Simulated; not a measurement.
# ThAs, relaxed from a CuPt-type start to space group Fm-3m (read at 0.02 Å)

Level of theory: DFT, PBEsol, scalar-relativistic, no spin polarisation; plane waves to 420 eV with PAW datasets, Γ-centred 10×10×10 mesh, 0.05 eV Gaussian smearing. The datasets are the program's generated set soft_2.

```xyz
2
Lattice="2.0999 1.2124 3.4372 -2.0999 1.2124 3.4372 0.0000 -2.4248 3.4372" Properties=species:S:1:pos:R:3 pbc="T T T"
Th    0.0000    0.0000    5.1559
As    0.0000    0.0000    0.0000
```

This is a trial structure: such lanthanide and actinide compounds mostly take the rock-salt structure.

The cell is relaxed to zero pressure at this level.

The cell has space group R-3m (read at 0.01 Å). In it the stress is 0.04, 0.04, -0.07, 0.00, 0.00, 0.00 GPa, so the shape isn't fully relaxed, and the largest force component 0.000 eV/Å. Each change below starts from this cell, without further relaxation. Stress is in GPa, positive in compression, in the order xx, yy, zz, yz, xz, xy; energies are counted from the cell above and are free energies with the smearing's entropy, which match forces and stress in a metal.

Q: One atom was moved along a Cartesian axis, and these forces appeared. Which atom, and about how far?
```
atom  Fx (eV/Å)     Fy     Fz
 Th1     -1.617  0.000  0.000
 As2      1.617  0.000  0.000
```

A: Atom 1 (Th) is moved by 0.20 Å along x; the energy changes by 161.6 meV per cell. Moving the other atom the opposite way is the same thing.

Q: What stress follows from an engineering strain of 2 % in zz, atoms carried along?

A: -1.75, -1.75, -2.74, 0.00, 0.00, 0.00 GPa; the energy changes by 9.3 meV per cell.
The change of the stress over the strain gives a clamped-atom stiffness of about 133 GPa for this component, a secant value that lies under the elastic constant in tension and over it in compression, by several per cent for each per cent of strain.
In a harmonic crystal the energy would rise by V(½Cε² − σ₀ε), with σ₀ the stress of the unstrained cell, = 9.2 meV, which matches.

Scalar-relativistic only: spin–orbit splittings of the heavy atoms' levels are missing. The cell is a metal with an odd number of electrons, and spin polarisation wasn't tried.

Time and hardware: 3 timed runs behind this (PBEsol single point; inputs of 2 atoms) needed 1.8 to 11 s of wall time each, on 4 threads (processor not recorded). Launch command: `dft run input.yaml --threads 4 --pin off --max-ram 4096MiB --backend cpu --events-out ev --progress --plain --runs-dir out`. The program was a development build.
